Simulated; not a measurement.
**What DFT gives for Na3AlC2**

```yaml
crystal:
  lattice:
    - [0.00539, -0.01129, 5.59913]
    - [6.27865, -0.00522, 0.00601]
    - [3.13154, 6.09480, -2.80882]
  atoms:
    - { symbol: Na, position: [0.26947, 0.47396, 0.04782] }
    - { symbol: Na, position: [0.78460, 0.51837, 0.02440] }
    - { symbol: Al, position: [0.26726, 0.97096, 0.01725] }
    - { symbol: Al, position: [0.78979, 0.98465, 0.03792] }
    - { symbol: C, position: [0.11169, 0.08069, 0.20705] }
    - { symbol: C, position: [0.89857, 0.88833, 0.82455] }
    - { symbol: C, position: [0.37359, 0.29556, 0.78684] }
    - { symbol: C, position: [0.61413, 0.72451, 0.18595] }
    - { symbol: Na, position: [0.30310, 0.98929, 0.63934] }
    - { symbol: Na, position: [0.71254, 0.00049, 0.37522] }
    - { symbol: Na, position: [0.21020, 0.62418, 0.40258] }
    - { symbol: Na, position: [0.79978, 0.39698, 0.60142] }
```

The numbers come from plane-wave PAW DFT: r2SCAN, no spin polarisation, 500 eV, 4×3×3 (shifted by 0.5, 0, 0 steps) k points, cold occupations (width 0.0447 eV). Nothing was relaxed.

**Forces.** The largest is on C7: 1.87 eV/Å, components (-0.92, 1.63, -0.06). It makes 34° with the line to a nearest neighbour, Al3 at 2.29 Å, pointing towards it.
**At the Fermi level.** It is a metal on this mesh, though the bands barely overlap, with about 8.7 states/eV a cell as the mean within 0.25 eV of the Fermi level, mostly C p (91 %).
**Formation energy.** 0.78 eV an atom against the elements' usual phases (free molecules for gases, crystals otherwise, with no correction for O₂ or N₂), so at this geometry it isn't bound against them. Relaxing would lower it.
**Stress.** The pressure is -4.6 GPa (compression positive), so with the atoms held at these fractions the cell would first shrink; the forces are large, so a full relaxation may end otherwise. The principal stresses -7.7, -3.5, -2.6 GPa differ, so its shape would change too.

Origin: a cell with some sites substituted, so it need not be a known compound. Caveats: many states at the Fermi level without spin polarisation, so a magnetic state may lie lower; the k mesh is coarse if the cell is a metal; atoms or cell far from equilibrium.

Timing: the run behind this (12 atoms in its input) took 2.6 min (wall time) on 2 threads (processor not recorded). The program was a development build.
